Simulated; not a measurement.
NaBr (rock salt, Fm-3m) at seven volumes, DFT-PBEsol with PAW potentials, scaled uniformly. One row is withheld.

| V (Å³/atom) | P (GPa) | gap on the k-mesh (eV) |
|---|---|---|
| 23.681 | 2.54 | 4.36 |
| 24.462 | ? | ? |
| 25.243 | 0.71 | 4.16 |
| 26.024 | 0.00 | 4.07 |
| 26.804 | -0.59 | 3.99 |
| 27.585 | -1.09 | 3.91 |
| 28.366 | -1.51 | 3.84 |

Fit the shown pressures and predict the withheld one.

P = (3/2)B₀(x^(7/2) − x^(5/2))[1 + (3/4)(B′ − 4)(x − 1)] with x = (V₀/V)^(2/3). Least squares on the six rows gives V₀ = 26.027 Å³/atom, B₀ = 21.5 GPa, B′ = 4.72. At V = 24.462, x = 1.0422 and P = 1.54 GPa. The run itself gave 1.55 GPa.

Do the same for the gap.

A parabola in y = ln(V/V₀) gives E_g = 4.07 + (-2.9)y + (2)y² eV; at y = -0.0620 that is 4.26 eV. The run gave 4.25 eV.

The cell was relaxed with PBEsol under the symmetry of its start; of distortions, only those at the zone centre were tested. Scalar-relativistic: spin–orbit coupling is off unless named, which matters more the heavier the elements.

Potentials: the later of the program's two PAW sets.
